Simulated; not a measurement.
Data:

PbI2:
```cif
data_I2Pb
_chemical_formula_sum 'Pb1 I2'
_space_group_name_H-M_alt 'P-3m1'
_space_group_IT_number 164
_space_group_name_Hall '-P 3 2"'
_cell_length_a 4.46951
_cell_length_b 4.46951
_cell_length_c 6.78453
_cell_angle_alpha 90.000
_cell_angle_beta 90.000
_cell_angle_gamma 120.000
loop_
_atom_site_label
_atom_site_type_symbol
_atom_site_symmetry_multiplicity
_atom_site_Wyckoff_symbol
_atom_site_fract_x
_atom_site_fract_y
_atom_site_fract_z
_atom_site_occupancy
Pb1 Pb 1 a 0.00000 0.00000 0.00000 1
I1 I 2 d 0.33333 0.66667 0.27454 1
```

This is the LDA-relaxed structure.

Problem. All from the unnamed program at the LDA level (PAW), unless another level is named. Estimate the Bader charges.

Solution. Pb +0.84, I -0.42 e.

Problem. Next, the electronic dielectric constant ε∞ (DFPT)?

Solution. 7.52 (xx = yy), 6.04 (zz).

Problem. Next, the Born charges (a third of the trace)?

Solution. Pb +3.42, I -1.71 e.

Symmetry was held in the LDA relaxation. A crystal of weakly bound layers computed without a dispersion correction: the cell and the soft elastic constants depend strongly on that. Spin–orbit coupling is left out wherever it is not named.

Potentials: the later of the program's two PAW sets.
